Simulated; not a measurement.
# Polymorphs of InSbO

Level of theory: DFT PBE, scalar-relativistic, plane waves, PAW. All cells share a 420 eV cutoff and Γ-centred k meshes spaced at most about 0.3 Å⁻¹ (about 0.25 or finer for metals, 2π included). No spin polarisation.

Formation energies are uncorrected and refer to the elements' standard structures at the same level (O₂ as a molecule).

These are static total energies at zero pressure. Only the structures computed here compete, so a lower one can exist. Weakly bound directions are ill-defined at this level, which has no dispersion term (P4/nmm), and this can change margins and order among such cells. Spin–orbit coupling, which can matter for Sb, is left out.

Invented guesses were relaxed alike, and ends that match in structure were merged. ΔE counts from the first row. Coordination counts O atoms around In and Sb (those within 1.25 times the shortest such distance or 1.15 times the sum of covalent radii, 1.27 where that leaves under three; the shortest distance is added where it exceeds 1.18 times the sum of covalent radii). The ends were matched against large subsets of the Crystallography Open Database and the Materials Project, so a missing match doesn't prove that a structure is unreported.

```tsv
#	reached from	type and space group	atoms	Å³/atom	coordination	ΔE (meV/atom)	gap on mesh (eV)	in databases
1	LiHPd type (P4/mmm)	P4/mmm (No. 123)	3	20.3	In 4 from 2.5 Å, Sb 2 from 2.5 Å	0	0.00	no match
2	SmPPt type (P-6m2)	P-6m2 (No. 187)	3	23.3	In 6 from 3.5 Å, Sb 3	100	0.00	no match
3	LaCoGe type (P4/nmm)	P4/nmm (No. 129)	6	21.3	In 1, Sb 4 from 3.7 Å	124	0.00	no match
4	random cell	P4/mmm (No. 123)	3	25.5	In 2, Sb 8 from 3.7 Å	328	0.00	no match
5	random cell	P6/mmm (No. 191)	6	21.3	In 3 from 2.8 Å, Sb 3 from 2.8 Å	567	0.00	no match
6	BaAlSn type (P-6m2)	P-6m2 (No. 187)	3	21.1	In 6 from 3.2 Å, Sb 6 from 3.2 Å	789	0.00	no match
```

The lowest: Space group P4/mmm (No. 123), tetragonal, a = 3.514 Å, c = 4.935 Å. In is surrounded by 4 O at 2.48 Å; Sb is surrounded by 2 O at 2.47 Å; around O lie 2 Sb at 2.47 Å and 4 In at 2.48 Å. Its energy over the elements is −0.34 eV/atom. A negative formation energy is needed for stability but isn't enough: competing phases decide. An observed structure of this formula, if there is one, may be missing.

```yaml
crystal:
  lattice:
    - [3.51360, 0.00000, 0.00000]
    - [0.00000, 3.51360, 0.00000]
    - [0.00000, 0.00000, 4.93455]
  atoms:
    - { symbol: In, position: [0.00000, 0.00000, 0.00000] }
    - { symbol: Sb, position: [0.50000, 0.50000, 0.50000] }
    - { symbol: O, position: [0.50000, 0.50000, 0.00000] }
```

The second: Space group P-6m2 (No. 187), hexagonal, a = 3.880 Å, c = 5.369 Å. In is surrounded by 6 O at 3.50 Å, 6 Sb at 3.50 Å and 6 In at 3.88 Å; Sb is surrounded by 3 O at 2.24 Å and 6 In at 3.50 Å; around O lie 3 Sb at 2.24 Å and 6 In at 3.50 Å. The shortest distance is 2.47 Å (Sb–O) in the first and 2.24 Å (Sb–O) in the second. Cells relaxed within their symmetry can be saddle points.

```xyz
3
Lattice="3.8801 0.0000 0.0000 -1.9401 3.3603 0.0000 0.0000 0.0000 5.3687" Properties=species:S:1:pos:R:3 pbc="T T T"
In    0.0000    0.0000    0.0000
Sb    1.9401    1.1201    2.6844
O     0.0000    2.2402    2.6844
```

Some types were kept out of the candidates beforehand, so the set may lack a known form.
